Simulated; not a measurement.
Al(CH3)2Cl on a (111) slab of Al (Fm-3m (No. 225)), 3 planes, outer planes Al (top) and Al (bottom), 1 a cell of 61.8 Å², relaxed and still whole (its atoms last):

```
CELL_PARAMETERS angstrom
8.44864 0.00000 0.00000
-4.22432 7.31673 0.00000
0.00000 0.00000 26.58126
ATOMIC_POSITIONS crystal
Al 0.22222 0.11111 0.30096
Al 0.22222 0.44444 0.30096
Al 0.22222 0.77778 0.30096
Al 0.55556 0.11111 0.30096
Al 0.55556 0.44444 0.30096
Al 0.55556 0.77778 0.30096
Al 0.88889 0.11111 0.30096
Al 0.88889 0.44444 0.30096
Al 0.88889 0.77778 0.30096
Al 0.44511 0.22000 0.39062
Al 0.44396 0.55183 0.39016
Al 0.44406 0.88793 0.39130
Al 0.77554 0.22004 0.39084
Al 0.77602 0.55158 0.39017
Al 0.77937 0.88700 0.39011
Al 0.10864 0.21671 0.39044
Al 0.10853 0.55177 0.39007
Al 0.10858 0.88734 0.39004
Al 0.66993 0.33651 0.49220
Al 0.66713 0.66453 0.47852
Al 0.66792 0.99694 0.47947
Al 0.99820 0.33121 0.47863
Al 0.99999 0.66510 0.47844
Al 0.00010 0.99825 0.47941
Al 0.33566 0.33096 0.47883
Al 0.33189 0.66185 0.47881
Al 0.33155 0.99740 0.47930
Al 0.51399 0.02033 0.57280
C 0.66442 0.92540 0.60295
H 0.64776 0.92524 0.64410
H 0.61948 0.78425 0.59134
H 0.81071 0.00955 0.59442
C 0.26681 0.94010 0.59998
H 0.17062 0.79442 0.59317
H 0.28358 0.96079 0.64104
H 0.20457 0.01885 0.58605
Cl 0.67415 0.33448 0.58359
```

Computed with DFT PBE+D3(BJ), scalar-relativistic, plane waves, PAW. Settings: cutoff 420 eV, Γ-centred mesh 3×3×1 on the computed 37-atom cell, Gaussian smearing of 0.10 eV; no spin polarisation. The cell repeats along c with a dipole correction in the vacuum.

It binds with 1.19 eV a molecule against the clean slab and the free molecule (no zero-point or thermal terms); its shortest contact is Cl–Al 2.43 Å. Take first-order desorption with no barrier to adsorption, no reaction on the face and an assumed prefactor of 10^13 s⁻¹.

Q: How long does a molecule stay at 300 K?

A: τ = ν⁻¹·exp(E/k_BT) with k_BT = 0.0259 eV: E/k_BT = 46.0, so τ ≈ 1×10^7 s. It outlasts a purge of seconds.

Q: Where does its peak lie in a desorption experiment heated at 1 K/s?

A: The peak obeys E/(k_B·T_p²) = (ν/β)·exp(−E/k_BT_p). Solving gives T_p ≈ 425 K (E/k_BT_p = 32.5). An error of 0.1 eV in E moves it by about 36 K, and larger molecules have larger prefactors, which lowers it.

Q: Is this physisorption or chemisorption?

A: The contact of 2.43 Å is 1.09 times the sum of covalent radii, and deformation and lateral interaction add up to +0.79 eV. This is chemisorption.

The molecule may also break up before it leaves, which wasn't tried.

Spin polarisation was left out, and a magnetic state may lie lower.

Wall time of the runs, where recorded: PBE+D3(BJ) cell relaxation, 2.6 s on 2 threads; PBE+D3(BJ) single point (3 runs, 10 to 37 atoms), 8.3 to 30 s each on 4 threads; PBE+D3(BJ) relaxation (3 runs, 10 to 37 atoms), 14 s to 24 min each on 4 threads. They ran on various Arm Neoverse and Intel Xeon processors. Launch command of the longest: `dft run input.yaml --threads 4 --pin off --max-ram 10240MiB --backend cpu --events-out ev --progress --plain --runs-dir out`. Each time covers all that its run computed. The hosts were shared with other jobs. The program was a development build.
